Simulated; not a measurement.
**From formation energies to a reaction energy: NiTeO4**

Computed with DFT PBE, scalar-relativistic, plane waves, PAW. Settings: cutoff 420 eV, Γ-centred meshes spaced at most about 0.3 Å⁻¹, and about 0.25 Å⁻¹ or finer for metals (2π included), Gaussian smearing. Spin is collinear in cells that carry moments; the others ran without spin or lost their moments.

The zero of energy is the elements' standard structures at the same level (O₂ as a molecule); no fitted shifts are applied.

These are static total energies at zero pressure. Weakly bound directions are ill-defined at this level, which has no dispersion term (NiO2 R-3m). Spin–orbit coupling, which can matter for Te, is left out. In such compounds of Ni a zero gap at this level may well be an artefact, since no Hubbard U is applied. The reference form of Te is held partly by dispersion forces, which this level lacks. Another magnetic order may lie lower.

A trial structure of NiTeO4 (reached from: random cell; relaxed: space group R-3m (No. 166), a = 3.570 Å, c = 17.245 Å) has a formation energy of -0.413 eV/atom. At its composition the lowest mixture among the elements and 18 reference phases computed alike (known compounds that weren't computed, and may change it: NiTe2O5) consists of these:

| phase | source | ΔE_f (eV/atom) |
| --- | --- | --- |
| NiO2 (R-3m) | COD | -0.703 |
| TeO2 (P2_12_12_1) | COD | -0.977 |

**Question.** Write the balanced decomposition and find its energy per atom, per formula unit and per mole of formula units.

**Answer.** Balancing Ni, Te and O gives NiTeO4 → NiO2 + TeO2. The left side holds 6 atoms, and the products take 3/6 (NiO2) and 3/6 (TeO2) of them. The mixture therefore lies at 3/6 × (-0.703) + 3/6 × (-0.977) = -0.840 eV/atom. The reaction energy is -0.840 − (-0.413) = -0.427 eV/atom. Times 6 atoms that is -2.562 eV per NiTeO4, and times 96.485 it is -247 kJ per mole of NiTeO4. Decomposition is downhill, so the trial structure is unstable against this mixture.
